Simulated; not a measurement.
In plane-wave PAW PBE, Sc3InN in the anti-perovskite structure (Pm-3m) relaxes to a = 4.470 Å. In has 12 nearest neighbours from 3.16 Å (cuboctahedral); N has 6 nearest neighbours from 2.23 Å (octahedral). Its formation energy from the elements is -1.12 eV/atom, with no fitted shifts.

Electronic character: metallic (no gap).

The first step of the workflow began from a Materials Project structure, measured or hypothetical; the Crystallography Open Database files this formula in space group No. 221, but the cells were not matched. Whether it is the stable phase at ambient conditions was not checked. Symmetry was held in the PBE relaxation; whether a distortion lowers the energy is not shown. The run is not spin-polarised. With an odd number of electrons in the cell and no spin polarisation, the count alone makes it a metal. The references are the lowest solids computed at this level, not always the standard phases (solids in place of the gases). Scalar-relativistic: spin–orbit coupling is off unless named, which matters more the heavier the elements.

Potentials: the later of the program's two PAW sets.
